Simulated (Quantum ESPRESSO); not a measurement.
## PSiF3O3 (finding a planted mistake in a log)

Simulated, not a measurement. The program is pw.x of Quantum ESPRESSO 7.5 (plane-wave density functional theory). The cell is made up: 8 atoms on a quartz lattice with one site empty, with randomly drawn elements, strain and displacements, not relaxed. PseudoDojo standard norm-conserving files (v0.5 for PBE, v0.4.1 for LDA and PBEsol) set the functional; there is no spin polarisation, spin-orbit coupling or dispersion term, and the masses in the input are unused placeholders.

Intended input:

```
&control calculation='scf', pseudo_dir='./dojo.nc.sr.pbe.v0_5.standard.upf', outdir='./o', disk_io='low', tprnfor=.true., tstress=.true. /
&system ibrav=0, nat=8, ntyp=4, nbnd=30, ecutwfc=84.00895049, nosym=.true., tot_charge=0,
 occupations='smearing', smearing='fd', degauss=0.0018374661
/
&electrons conv_thr=7.350e-09, electron_maxstep=60, /
ATOMIC_SPECIES
F 1.0 F.upf
O 1.0 O.upf
P 1.0 P.upf
Si 1.0 Si.upf
CELL_PARAMETERS angstrom
5.0185 0.0008 -0.0255
-2.5085 4.315 0.0218
-0.0283 0.0116 5.6464
ATOMIC_POSITIONS angstrom
P -1.2178 1.9534 1.8864
Si 1.3057 2.3612 0.0437
F 1.3699 1.1824 4.4096
O 3.3502 0.6118 2.5683
O 2.8394 2.5402 0.6511
F 0.2689 1.7902 1.2239
O -1.081 3.1195 3.0702
F 0.7691 3.6666 4.9574
K_POINTS automatic
5 5 4 1 1 1
```

The log is shortened where brackets say so; the opening notice, blank lines, dates and the lines on written files are dropped, and the path of the files is cut. It prints rydbergs, bohrs and kilobars, and counts compression as positive stress. Where no state is partly filled, the Fermi energy that it prints is only some level between the filled and the empty states on the mesh, and need not lie in the true gap.

Log of the intended run:

```
     Program PWSCF v.7.5
     Parallel version (MPI & OpenMP), running on       4 processor cores
     Number of MPI processes:                 4
     Threads/MPI process:                     1
     [start-up lines left out]
     bravais-lattice index     =            0
     lattice parameter (alat)  =       9.4837  a.u.
     unit-cell volume          =     825.1830 (a.u.)^3
     number of atoms/cell      =            8
     number of atomic types    =            4
     number of electrons       =        48.00
     number of Kohn-Sham states=           30
     kinetic-energy cutoff     =      84.0090  Ry
     charge density cutoff     =     336.0358  Ry
     scf convergence threshold =      7.3E-09
     mixing beta               =       0.7000
     number of iterations used =            8  plain     mixing
     Exchange-correlation= PBE
                           (   1   4   3   4   0   0   0)
     [axes and pseudopotential details left out]
   Cartesian axes
     site n.     atom                  positions (alat units)
         1        P      tau(   1) = (  -0.2426590   0.3892348   0.3758844  )
         2        Si     tau(   2) = (   0.2601740   0.4704931   0.0087077  )
         3        F      tau(   3) = (   0.2729665   0.2356052   0.8786576  )
         4        O      tau(   4) = (   0.6675614   0.1219074   0.5117599  )
         5        O      tau(   5) = (   0.5657793   0.5061606   0.1297383  )
         6        F      tau(   6) = (   0.0535811   0.3567155   0.2438745  )
         7        O      tau(   7) = (  -0.2154002   0.6215920   0.6117685  )
         8        F      tau(   8) = (   0.1532510   0.7306073   0.9878123  )
     number of k points=    50  Fermi-Dirac smearing, width (Ry)=  0.0018
                       cart. coord. in units 2pi/alat
        k(    1) = (   0.1005388   0.1741907   0.1112470), wk =   0.0400000
        k(    2) = (   0.1016680   0.1737245   0.3334556), wk =   0.0400000
     [further k points left out]
     Dense  grid:    85861 G-vectors     FFT dimensions: (  60,  60,  64)
     Estimated max dynamical RAM per process >     172.56 MB
     Estimated total dynamical RAM >     627.37 MB
     Initial potential from superposition of free atoms
     starting charge      47.9992, renormalised to      48.0000
     Starting wfcs are   32 randomized atomic wfcs
     total cpu time spent up to now is        4.5 secs
     per-process dynamical memory:   134.8 Mb
     Self-consistent Calculation
     iteration #  1     ecut=    84.01 Ry     beta= 0.70
     Davidson diagonalization with overlap
     ethr =  1.00E-02,  avg # of iterations =  3.0
     total cpu time spent up to now is       13.2 secs
     total energy              =    -268.52932442 Ry
     estimated scf accuracy    <       2.15325224 Ry
     iteration #  2     ecut=    84.01 Ry     beta= 0.70
     Davidson diagonalization with overlap
     ethr =  4.49E-03,  avg # of iterations =  3.1
     total cpu time spent up to now is       21.5 secs
     total energy              =    -267.61130341 Ry
     estimated scf accuracy    <       9.55168211 Ry
     [iterations 3 to 11 left out]
     iteration # 12     ecut=    84.01 Ry     beta= 0.70
     Davidson diagonalization with overlap
     ethr =  5.26E-10,  avg # of iterations =  2.7
     total cpu time spent up to now is       96.0 secs
     total energy              =    -269.57506342 Ry
     estimated scf accuracy    <       0.00000007 Ry
     iteration # 13     ecut=    84.01 Ry     beta= 0.70
     Davidson diagonalization with overlap
     ethr =  1.41E-10,  avg # of iterations =  2.0
     total cpu time spent up to now is      102.7 secs
     End of self-consistent calculation
     [lines on levels left out]
     the Fermi energy is     3.1026 ev
!    total energy              =    -269.57506344 Ry
     estimated scf accuracy    <          6.4E-09 Ry
     smearing contrib. (-TS)   =      -0.00000000 Ry
     internal energy E=F+TS    =    -269.57506344 Ry
     The total energy is F=E-TS. E is the sum of the following terms:
     one-electron contribution =    -152.90051903 Ry
     hartree contribution      =      99.09742869 Ry
     xc contribution           =     -65.33324823 Ry
     ewald contribution        =    -150.43872487 Ry
     convergence has been achieved in  13 iterations
     Forces acting on atoms (cartesian axes, Ry/au):
     atom    1 type  3   force =    -0.26142509    0.06608560    0.44975003
     atom    2 type  4   force =     0.13202723   -0.06218587   -0.20342783
     atom    3 type  1   force =    -0.03045910    0.10251347    0.14430177
     atom    4 type  2   force =     0.06983971    0.10663176   -0.16457961
     atom    5 type  2   force =    -0.01746116   -0.02393064   -0.00830773
     atom    6 type  1   force =     0.10865366   -0.02512768   -0.06535296
     atom    7 type  2   force =    -0.00440676   -0.14461874   -0.20653124
     atom    8 type  1   force =     0.00323150   -0.01936790    0.05414757
     Total force =     0.705565     Total SCF correction =     0.000109
     Computing stress (Cartesian axis) and pressure
          total   stress  (Ry/bohr**3)                   (kbar)     P=      -81.39
   0.00028693  -0.00001397  -0.00035873           42.21       -2.06      -52.77
  -0.00001397  -0.00087111  -0.00038642           -2.06     -128.14      -56.84
  -0.00035873  -0.00038642  -0.00107555          -52.77      -56.84     -158.22
     init_run     :      4.05s CPU      4.33s WALL (       1 calls)
     electrons    :     97.15s CPU     98.27s WALL (       1 calls)
     forces       :      1.55s CPU      1.60s WALL (       1 calls)
     stress       :      4.40s CPU      4.41s WALL (       1 calls)
     [timing details left out]
     PWSCF        :   1m47.35s CPU   1m48.90s WALL
     JOB DONE.
```

A second run was made from an input with one planted mistake. Its log:

```
     Program PWSCF v.7.5
     Parallel version (MPI & OpenMP), running on       4 processor cores
     Number of MPI processes:                 4
     Threads/MPI process:                     1
     [start-up lines left out]
     bravais-lattice index     =            0
     lattice parameter (alat)  =       9.4837  a.u.
     unit-cell volume          =     825.1830 (a.u.)^3
     number of atoms/cell      =            8
     number of atomic types    =            4
     number of electrons       =        48.00
     number of Kohn-Sham states=           30
     kinetic-energy cutoff     =      84.0090  Ry
     charge density cutoff     =     336.0358  Ry
     scf convergence threshold =      7.3E-09
     mixing beta               =       0.7000
     number of iterations used =            8  plain     mixing
     Exchange-correlation= PBE
                           (   1   4   3   4   0   0   0)
     [axes and pseudopotential details left out]
   Cartesian axes
     site n.     atom                  positions (alat units)
         1        Si     tau(   1) = (  -0.2426590   0.3892348   0.3758844  )
         2        P      tau(   2) = (   0.2601740   0.4704931   0.0087077  )
         3        F      tau(   3) = (   0.2729665   0.2356052   0.8786576  )
         4        O      tau(   4) = (   0.6675614   0.1219074   0.5117599  )
         5        O      tau(   5) = (   0.5657793   0.5061606   0.1297383  )
         6        F      tau(   6) = (   0.0535811   0.3567155   0.2438745  )
         7        O      tau(   7) = (  -0.2154002   0.6215920   0.6117685  )
         8        F      tau(   8) = (   0.1532510   0.7306073   0.9878123  )
     number of k points=    50  Fermi-Dirac smearing, width (Ry)=  0.0018
                       cart. coord. in units 2pi/alat
        k(    1) = (   0.1005388   0.1741907   0.1112470), wk =   0.0400000
        k(    2) = (   0.1016680   0.1737245   0.3334556), wk =   0.0400000
     [further k points left out]
     Dense  grid:    85861 G-vectors     FFT dimensions: (  60,  60,  64)
     Estimated max dynamical RAM per process >     172.56 MB
     Estimated total dynamical RAM >     627.37 MB
     Initial potential from superposition of free atoms
     starting charge      47.9992, renormalised to      48.0000
     Starting wfcs are   32 randomized atomic wfcs
     total cpu time spent up to now is        4.3 secs
     per-process dynamical memory:   134.8 Mb
     Self-consistent Calculation
     iteration #  1     ecut=    84.01 Ry     beta= 0.70
     Davidson diagonalization with overlap
     ethr =  1.00E-02,  avg # of iterations =  3.0
     total cpu time spent up to now is       12.1 secs
     total energy              =    -267.80444242 Ry
     estimated scf accuracy    <       2.96903241 Ry
     iteration #  2     ecut=    84.01 Ry     beta= 0.70
     Davidson diagonalization with overlap
     ethr =  6.19E-03,  avg # of iterations =  3.0
     total cpu time spent up to now is       19.9 secs
     total energy              =    -264.39473416 Ry
     estimated scf accuracy    <      33.15033975 Ry
     [iterations 3 to 16 left out]
     iteration # 17     ecut=    84.01 Ry     beta= 0.70
     Davidson diagonalization with overlap
     ethr =  6.51E-11,  avg # of iterations =  2.0
     total cpu time spent up to now is      106.5 secs
     total energy              =    -269.29706282 Ry
     estimated scf accuracy    <       0.00000001 Ry
     iteration # 18     ecut=    84.01 Ry     beta= 0.70
     Davidson diagonalization with overlap
     ethr =  2.91E-11,  avg # of iterations =  2.0
     total cpu time spent up to now is      111.8 secs
     End of self-consistent calculation
     [lines on levels left out]
     the Fermi energy is     2.5676 ev
!    total energy              =    -269.29706282 Ry
     estimated scf accuracy    <          2.9E-09 Ry
     smearing contrib. (-TS)   =      -0.00097554 Ry
     internal energy E=F+TS    =    -269.29608728 Ry
     The total energy is F=E-TS. E is the sum of the following terms:
     one-electron contribution =    -152.66698897 Ry
     hartree contribution      =      98.81091259 Ry
     xc contribution           =     -65.24157553 Ry
     ewald contribution        =    -150.19843537 Ry
     convergence has been achieved in  18 iterations
     Forces acting on atoms (cartesian axes, Ry/au):
     atom    1 type  4   force =    -0.15136920    0.05838403    0.28939920
     atom    2 type  3   force =     0.20270685   -0.00928383   -0.18422106
     atom    3 type  1   force =    -0.01727140    0.08975297    0.10273082
     atom    4 type  2   force =     0.01665635   -0.00689388   -0.06201324
     atom    5 type  2   force =    -0.12083178    0.01676692   -0.10144553
     atom    6 type  1   force =     0.04435100   -0.06161638    0.01459435
     atom    7 type  2   force =     0.00333649   -0.06254975   -0.08961462
     atom    8 type  1   force =     0.02242168   -0.02456008    0.03057008
     Total force =     0.503398     Total SCF correction =     0.000094
     Computing stress (Cartesian axis) and pressure
          total   stress  (Ry/bohr**3)                   (kbar)     P=       -1.79
   0.00044189   0.00008726  -0.00053264           65.00       12.84      -78.35
   0.00008726  -0.00028190  -0.00052575           12.84      -41.47      -77.34
  -0.00053264  -0.00052575  -0.00019654          -78.35      -77.34      -28.91
     init_run     :      3.74s CPU      3.98s WALL (       1 calls)
     electrons    :    106.45s CPU    107.60s WALL (       1 calls)
     forces       :      1.16s CPU      1.20s WALL (       1 calls)
     stress       :      4.07s CPU      4.07s WALL (       1 calls)
     [timing details left out]
     PWSCF        :   1m55.77s CPU   1m57.30s WALL
     JOB DONE.
```

Question: what was wrong in the second input?

Answer: two atoms have their elements exchanged. The input lines that differ, file-writing options aside:

```
- P -1.2178 1.9534 1.8864
+ Si -1.2178 1.9534 1.8864
- Si 1.3057 2.3612 0.0437
+ P 1.3057 2.3612 0.0437
```

```
                                            intended run  run with the mistake
                          free energy (eV)     -3667.756             -3663.973
                    smearing term -TS (eV)        0.0000               -0.0133
                            pressure (GPa)         -8.14                 -0.18
            largest force component (eV/Å)        11.564                 7.441
largest change of a force component (eV/Å)                               4.123
                                iterations            13                    18
```

For scale, a rerun of the intended cell at 1437 eV and a 7 x 7 x 6 mesh moved values by no more than 0.003 eV in energy, 0.03 GPa in stress and 0.002 eV/Å in force.